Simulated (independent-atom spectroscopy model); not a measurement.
## X-ray reflectivity of LiNbO₃ / Ag / Si

Calculated: specular X-ray reflectivity by Parratt recursion with Névot-Croce roughness and Henke factors; no beam divergence or background; θ is the grazing angle of incidence, not 2θ. Photon energy 8047.8 eV; layers from the top.

| layer | density (g/cm³) | thickness (nm) | roughness of its top (nm) |
| --- | --- | --- | --- |
| LiNbO₃ | 4.53 | 15.4 | 0.51 |
| Ag | 9.44 | 49.7 | 0.22 |
| Si | 2.33 | substrate | 1 |

(θ (°), log₁₀ R): (0.070, -0.01), (0.090, -0.01), (0.110, -0.01), (0.130, -0.02), (0.150, -0.02), (0.170, -0.02), (0.190, -0.03), (0.210, -0.03), (0.230, -0.04), (0.250, -0.05), (0.270, -0.06), (0.290, -0.09), (0.310, -0.13), (0.330, -0.24), (0.350, -0.49), (0.370, -0.56), (0.390, -0.38), (0.410, -0.39), (0.430, -0.56), (0.450, -0.86), (0.470, -1.10), (0.490, -1.70), (0.510, -1.91), (0.530, -2.40), (0.550, -2.74), (0.570, -1.97), (0.590, -1.72), (0.610, -1.97), (0.630, -1.73), (0.650, -1.72), (0.670, -2.10), (0.690, -2.03), (0.710, -2.09), (0.730, -2.79), (0.750, -3.12), (0.770, -3.10), (0.790, -3.15), (0.810, -2.95), (0.830, -3.25), (0.850, -2.67)

The reflectivity stays below one half from 0.35° on. Away from its ends the grid shows 7 minima deeper than 0.02 in log₁₀ R, and log₁₀ R is -2.7 at 0.85°. Above the critical angle this step would barely resolve the fastest fringes.
